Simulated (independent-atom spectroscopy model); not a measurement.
**X-ray fluorescence of Ba₂NbCoO₆**

Material: Ba₂NbCoO₆, density 6.639 g/cm³ (from a DFT-relaxed cell). Simulated primary fluorescence of a thick homogeneous sample (Sherman equation, xraylib cascade cross sections); no secondary enhancement or detector response. Only a fixed set of main lines is modelled (Kα, Kβ; from Sc Lℓ, Lη, Lα, Lβ1-4,6,15, Lγ1-3; from Gd Mα and Mβ, which are rough), and Siegbahn partners within 80 eV are merged at their weighted mean. Lines under 1 keV or 0.3 % are left out.

Conditions: 12 keV photons, incidence 30°, take-off 60° from the surface.

```tsv
energy (keV)	assignment	relative intensity	depth (μm)
2.166	Nb Lα1,2	1.1	0.85
2.257	Nb Lβ1	0.42	0.93
3.954	Ba Lℓ	1.6	2.2
4.331	Ba Lη	0.79	2.6
4.465	Ba Lα1,2	53.1	2.8
4.827	Ba Lβ1	34.5	3.2
4.897	Ba Lβ3,4	15.8	3.3
4.994	Ba Lβ6	0.56	3.4
5.157	Ba Lβ2,15	10.7	3.5
5.531	Ba Lγ1	4.4	2.5
5.804	Ba Lγ2,3	2.6	2.3
6.925	Co Kα1,2	100.0	2.9
7.649	Co Kβ1,3	15.9	3.5
```

The depth is the 1/e sampling depth of each line in this geometry.

Question: How do the shares of the listed intensity compare with the atomic fractions?

Answer: Ba: 51.4 % of the intensity, 20.0 % of the atoms; Co: 48.0 % of the intensity, 10.0 % of the atoms; Nb: 0.6 % of the intensity, 10.0 % of the atoms. Excitation, fluorescence yield and absorption in the matrix differ from line to line. No peak is listed for O (not excited, outside the range or under the cut).
